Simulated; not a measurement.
CsCl (CsCl type, space group No. 221) at seven volumes, plane-wave PAW LDA, scaled uniformly. One row is withheld.

```tsv
V (Å³/atom)	P (GPa)
28.456	2.99
29.394	?
30.332	0.82
31.270	0.00
32.208	-0.68
33.147	-1.24
34.085	-1.71
```

Q: Fit the shown pressures and predict the withheld one.

A: Third-order Birch–Murnaghan: P = (3/2)B₀(x^(7/2) − x^(5/2))[1 + (3/4)(B′ − 4)(x − 1)] with x = (V₀/V)^(2/3). Least squares on the six rows gives V₀ = 31.271 Å³/atom, B₀ = 24.80 GPa, B′ = 5.19. At V = 29.394, x = 1.0421 and P = 1.80 GPa. The run itself gave 1.81 GPa.

Space group Pm-3m (CsCl type). Symmetry was held in the LDA relaxation. Scalar-relativistic: spin–orbit coupling is off unless named, which matters more the heavier the elements.

Potentials: the earlier of the program's two PAW sets. The files were generated under PBE; for other functionals the program regenerates the frozen cores, and for LDA and PBEsol the local potential too.
